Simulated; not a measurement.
# Hf3NbO and its competing phases

Computed with DFT PBE, scalar-relativistic, plane waves, PAW. All cells share a 420 eV cutoff and Γ-centred k meshes spaced at most about 0.3 Å⁻¹ (about 0.25 or finer for metals, 2π included). No spin polarisation.

Energies over the elements count from the elements' standard structures at the same level (O₂ as a molecule), with no fitted energy shifts.

These are static total energies at zero pressure. Spin–orbit coupling, which can matter for Hf, is left out. A magnetic state wasn't ruled out in cells without spin, among them Hf3NbO P4/mmm.

The competitors are the elements and 10 reference phases of this chemical system (from databases or known types, among them HfNb, HfO2, Nb12O29, Nb2O3, Nb2O5, Nb2O7, Nb4O5, NbO), relaxed at the same level; other known phases may be missing.

The candidate was reached from: random cell.

Space group P4/mmm (No. 123). a = 3.354 Å, b = 3.354 Å, c = 7.746 Å, α = 90.00°, β = 90.00°, γ = 90.00°
```
atom  site  symmetry       x       y       z
  Hf    2h       4mm  0.5000  0.5000  0.2141
  Hf    1b     4/mmm  0.0000  0.0000  0.5000
  Nb    1a     4/mmm  0.0000  0.0000  0.0000
   O    1d     4/mmm  0.5000  0.5000  0.5000
```

The lowest competing mixture at this composition:

| phase | space group | source | share of atoms | ΔE_f (eV/atom) |
| --- | --- | --- | --- | --- |
| Hf | - | element | 0.5000 | -0.0012 |
| Nb | - | element | 0.2000 | 0.000 |
| HfO2 | P2_1/c (No. 14) | Materials Project | 0.3000 | -3.461 |

The lowest database cell of Hf (-0.0012) lies slightly below the reference, hence the non-zero entry.

Problem. What are the hull's energy here, the candidate's formation energy and its margin?

Solution. The hull lies at -1.039 eV/atom, the weighted sum of the last column. The candidate has -0.901 eV/atom, which is 138 meV/atom above it. The candidate matches no cell in the subsets of the Crystallography Open Database and the Materials Project at hand. It is metastable at best. Whether it is a true minimum wasn't tested by phonons.
